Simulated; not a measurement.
An input:

Input:
```yaml
crystal:
  lattice:
    - [-2.8648460791, 2.8648460791, 5.3874581279]
    - [2.8648460791, -2.8648460791, 5.3874581279]
    - [2.8648460791, 2.8648460791, -5.3874581279]
  atoms:
    - { symbol: Al, position: [0.25, 0.75, 0.5] }
    - { symbol: Al, position: [0.5, 0.5, 0.0] }
    - { symbol: Hg, position: [0.0, 0.0, 0.0] }
    - { symbol: Se, position: [0.1206525729, 0.5826622725, 0.9835459909] }
    - { symbol: Se, position: [0.4173377275, 0.4008837184, 0.5379903004] }
    - { symbol: Se, position: [0.5991162816, 0.1371065819, 0.0164540091] }
    - { symbol: Se, position: [0.862893418, 0.8793474271, 0.4620096996] }
kpoints:
  mp_grid: { grid: [6, 6, 6] }
basis: { xc_grid: 2 }
hamiltonian:
  xc: pbesol
  pseudopotentials: { kind: paw }
scf:
  occupations: { method: fixed }
output:
  optics: { e_range: [0.0, 15.0], de: 0.05, sigma: 0.1, bands: { spectra_wanted_up_to: 12 eV } }
```

Question: How many symmetry operations and irreducible k-points will the run report?

Answer: 4 operations, 36 of 216 k-points.

Question: With a cutoff of 420 eV, how many plane waves at Γ?

Answer: 3467.

It took very roughly 6 core-minutes on shared server cores.

Space group I-4. The workflow started from a Materials Project entry (that database holds measured and hypothetical structures alike); the Crystallography Open Database files this formula in space group No. 82, but the cells were not matched. Whether it is the stable phase at ambient conditions was not checked. Symmetry was held in the PBEsol relaxation; its stability against distortions is not shown here. Scalar-relativistic: spin–orbit coupling is off unless named, which matters more the heavier the elements.

Potentials: the later of the program's two PAW sets.

The program is a plane-wave DFT code.
